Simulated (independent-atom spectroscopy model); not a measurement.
# Angle-resolved photoemission from 2.9 nm V on GaAs

Calculated: angle-resolved photoelectron peak ratio of a uniform film on a substrate, with effective attenuation lengths from TPP-2M inelastic mean free paths (nominal band gaps) corrected for elastic scattering by the single-scattering albedo, Dirac-Hartree-Slater cross sections, magic-angle geometry in the dipole approximation. Angles are from the surface normal. Film V (5.42 g/cm³) on GaAs (5.32 g/cm³), photon energy 1253.6 eV, peaks V 2p3/2 (film) and As 3p3/2 (substrate).

Attenuation lengths: 1.24 nm for the film peak in the film, 1.76 nm for the substrate peak in the film and 1.98 nm in the substrate.

The ratio is R = R∞·[1 − exp(−d/(L_f cos θ))]/exp(−d/(L_s cos θ)), with L_f and L_s the first two lengths and R∞ = 4.630 the ratio of the bulk signals, which holds the third.

```csv
emission angle (°),film/substrate ratio
0,21.8
10,22.5
20,24.6
30,29.1
40,38.1
45,46.1
50,58.9
55,81.1
```
